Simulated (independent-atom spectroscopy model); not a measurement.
# SrMgF₄: neutron scattering length density

Material: SrMgF₄, density 3.882 g/cm³ (from a cell in the Crystallography Open Database). Calculated from tabulated bound coherent scattering lengths (real part) and cross sections, with absorption scaled as 1/v; nuclear scattering only.

Input settings:

```yaml
task: "neutron"
elements: ["Sr", "Mg", "F"]
counts: [1, 1, 4]
density: 3.882   # g/cm^3
wavelength: 1.0   # A
hydrogen: "none present"
```

Wavelength 1 Å.

* Scattering length density: 4.36 × 10⁻⁶ Å⁻²
* Critical q: 0.0148 Å⁻¹
* Absorption coefficient: 0.00956 cm⁻¹
* Incoherent coefficient: 0.00178 cm⁻¹
* N × coherent cross section (no crystal structure): 0.322 cm⁻¹
* 1/e length, absorption and incoherent: 882 mm
* X-ray scattering length density at Cu Kα (rₑNΣf₁, Henke): 30.2 × 10⁻⁶ Å⁻²
